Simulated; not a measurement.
A scan (energy against volume; even scaling of the relaxed cell, symmetry kept) gave these values. These are r2SCAN (plane waves to 500 eV, PAW, scalar-relativistic) values and carry that method's errors.

| Item | Value |
|---|---|
| Bulk modulus B₀ (third-order Birch-Murnaghan fit) | 195 GPa |
| Pressure derivative B₀′ (fit) | 4.5 |
| Equilibrium volume of the fit | 12.76 Å³/atom |

**Question.** Of these crystals, all scanned alike, which one is it?
A) C (diamond)
B) Ca (fcc, Cu type)
C) KNbO₃ (cubic perovskite)

**Answer.** C, KNbO₃ (cubic perovskite). The others have, for the bulk modulus: Ca 18.0 GPa, C 450 GPa

All were relaxed with their symmetry unable to fall. KNbO3 is run without spin polarisation. This is a high-temperature form of KNbO3.

(A scan under strain: stresses follow from slopes of the energy per volume, elastic moduli from its curvatures.)
